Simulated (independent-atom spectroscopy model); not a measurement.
Neutron scattering length density of CrP₂S₇

Material: CrP₂S₇, density 2.132 g/cm³ (from a DFT-relaxed cell). Computed from tabulated neutron scattering lengths and cross sections; absorption goes as the wavelength, and magnetic scattering is left out.

Wavelength 1.54 Å.

| Item | Value |
| --- | --- |
| Scattering length density | 1.28 × 10⁻⁶ Å⁻² |
| Critical q | 0.00803 Å⁻¹ |
| Absorption coefficient | 0.0231 cm⁻¹ |
| Incoherent coefficient | 0.00717 cm⁻¹ |
| N × coherent cross section (no crystal structure) | 0.0584 cm⁻¹ |
| 1/e length, absorption and incoherent | 331 mm |
| X-ray scattering length density at Cu Kα (rₑNΣf₁, Henke) | 18.0 × 10⁻⁶ Å⁻² |
